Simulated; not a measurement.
VBi2Se6: balancing the decomposition

All numbers below come from DFT PBE, scalar-relativistic, plane waves, PAW. All cells share a 420 eV cutoff and Γ-centred k meshes spaced at most about 0.3 Å⁻¹ (about 0.25 or finer for metals, 2π included). Spin is collinear in cells that carry moments; the others ran without spin or lost their moments.

The zero of energy is the elements' standard structures at the same level; no fitted shifts are applied.

All energies are static (0 K, no zero-point motion). No dispersion correction is applied, so the spacing and binding between layers, chains or molecules are poorly described (Bi2Se3 R-3m, VSe2 P-3m1, V2Se9 C2/c). Spin–orbit coupling, which can matter for Bi, is left out. No Hubbard U is applied to the 3d shell of V. The reference form of Se is held partly by dispersion forces, which this level lacks. The magnetic state reached may not be the lowest.

A trial structure of VBi2Se6 (reached from: perovskite family, tilts a0a0a0, rock-salt order on the B sites; relaxed: space group Fm-3m (No. 225), a = 9.487 Å) has a formation energy of 0.028 eV/atom. At its composition the lowest mixture among the elements and 15 reference phases computed alike (others may be missing) consists of these:

```csv
phase,source,ΔE_f (eV/atom)
Bi2Se3 (R-3m),Materials Project,-0.392
VSe2 (P-3m1),Materials Project,-0.700
V2Se9 (C2/c),Materials Project,-0.417
```

Q: Write the balanced decomposition and find its energy per atom, per formula unit and per mole of formula units.

A: Balancing V, Bi and Se gives 5 VBi2Se6 → 5 Bi2Se3 + 3 VSe2 + V2Se9. The left side holds 45 atoms, and the products take 25/45 (Bi2Se3), 9/45 (VSe2) and 11/45 (V2Se9) of them. The mixture therefore lies at 25/45 × (-0.392) + 9/45 × (-0.700) + 11/45 × (-0.417) = -0.460 eV/atom. The reaction energy is -0.460 − (0.028) = -0.488 eV/atom. Times 9 atoms that is -4.392 eV per VBi2Se6, and times 96.485 it is -424 kJ per mole of VBi2Se6. Decomposition is downhill, so the trial structure is unstable against this mixture.
